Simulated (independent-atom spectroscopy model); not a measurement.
# FeRePb₂O₆: photoelectron survey

Material: FeRePb₂O₆, density 9.592 g/cm³ (from a DFT-relaxed cell). Simulated survey. Each area is atoms × Dirac-Hartree-Slater cross section × dipole angular factor (unpolarised light) × TPP-2M mean free path, with flat transmission and tabulated elemental binding energies, so there are no chemical shifts. The TPP-2M gap parameter is set to 0, which shortens the paths if the solid is an insulator. At this photon energy non-dipole terms are ignored and TPP-2M is extrapolated. Listed are full shells bound by more than 14 eV, with kinetic energy above 150 eV and area above 1 % of the strongest (a doublet is listed only if both partners pass the cuts on binding and kinetic energy, and then whole if its stronger partner passes 1 %); Auger lines and the 2s levels of N, O and F are left out, and shallow levels are bands in real solids.

Conditions: photon energy 9251.7 eV, 60° between source and analyser.

```tsv
binding energy (eV)	assignment	relative intensity
18.1	Pb 5d5/2	2.6
20.7	Pb 5d3/2	2.1
34.6	Re 5p3/2	1.8
45.6	Re 5p1/2	1.1
83.0	Re 5s	1.2
83.3	Pb 5p3/2	6.2
91.3	Fe 3s	1.0
106.4	Pb 5p1/2	3.7
136.9	Pb 4f7/2	2.4
141.7	Pb 4f5/2	2.0
147.0	Pb 5s	3.7
260.5	Re 4d5/2	6.2
273.9	Re 4d3/2	4.8
412.2	Pb 4d5/2	21.1
434.3	Pb 4d3/2	16.5
446.8	Re 4p3/2	11.3
518.7	Re 4p1/2	6.7
532.0	O 1s	6.0
625.4	Re 4s	6.3
643.5	Pb 4p3/2	31.3
706.8	Fe 2p3/2	2.4
719.9	Fe 2p1/2	1.3
761.9	Pb 4p1/2	18.1
844.6	Fe 2s	6.7
891.8	Pb 4s	15.4
1883.0	Re 3d5/2	26.7
1949.0	Re 3d3/2	20.3
2367.0	Re 3p3/2	41.0
2484.0	Pb 3d5/2	82.6
2586.0	Pb 3d3/2	63.1
2682.0	Re 3p1/2	22.8
2932.0	Re 3s	18.4
3066.0	Pb 3p3/2	100.0
3554.0	Pb 3p1/2	52.4
3851.0	Pb 3s	37.9
7112.0	Fe 1s	30.3
```
